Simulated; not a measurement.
### Question
HgPd (L1₀ or tetragonal B2, P4/mmm) is relaxed with r²SCAN in a plane-wave PAW code. What lattice parameters of the conventional cell result?

### Answer
a = 3.044 Å, c = 3.772 Å.

The workflow started from an entry of the Crystallography Open Database (COD). Its standing as an ambient phase is unchecked. The cell was relaxed with r²SCAN under the symmetry of its start; whether a distortion lowers the energy is not shown. No spin polarisation was allowed. Axis ratios of metals converge slowly with the k-mesh, so a and c are less sure than the volume. Scalar-relativistic: spin–orbit coupling is off unless named, which matters more the heavier the elements.

Potentials: the later of the program's two PAW sets.
